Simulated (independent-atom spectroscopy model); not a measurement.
# EuOF: electron backscattering and penetration

Material: EuOF, density 7.312 g/cm³ (from a DFT-relaxed cell). Monte Carlo simulation with 6000 electron tracks, free-atom Dirac elastic cross sections and the Joy-Luo stopping power; no straggling, secondaries or channelling.

Beam tilt 0° from the normal.

```
beam (keV)  backscatter coefficient  mean exit energy / beam energy  depth holding 99 % of tracks (nm)  median deposition depth (nm)  radius holding 90 % of exits (nm)
         3                     0.35                            0.71                                 72                            22                                 33
         5                     0.35                            0.72                                150                            46                                 75
        30                     0.39                            0.74                               2500                           740                               1300
```

Run: 1.3 s of CPU time on 1 thread of Intel(R) Xeon(R) Processor @ 2.60GHz (shared host), peak memory 0.87 GiB.
